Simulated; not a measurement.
Co:
```
CELL_PARAMETERS angstrom
      2.35142     0.00000     0.00000
     -1.17571     2.03639     0.00000
      0.00000     0.00000    26.00000
ATOMIC_POSITIONS crystal
  Co 0.00000 0.00000 0.50000
```
The run is spin-polarised.
Free-standing layer in the xy plane with vacuum along z and no interaction between images.

Relaxed with PBE.

Q: All from DFT-PBE with PAW potentials, unless another level is named. Give the magnetic order.

A: ferromagnetic.

Q: What about the net moment?

A: 1.86 μB per atom.

Space group P6/mmm (flat triangular-type). The layer was typed in or built on a layer type; whether it exists free-standing was not checked. It is flat by the symmetry kept. Symmetry was held in the PBE relaxation; its stability against distortions is not shown here. Spin order of the final state: ferromagnetic, chosen from 2 collinear starts compared on coarse meshes (ties went to the first, and starts can fall back to one state), not a proven ground state.

Potentials: the later of the program's two PAW sets.
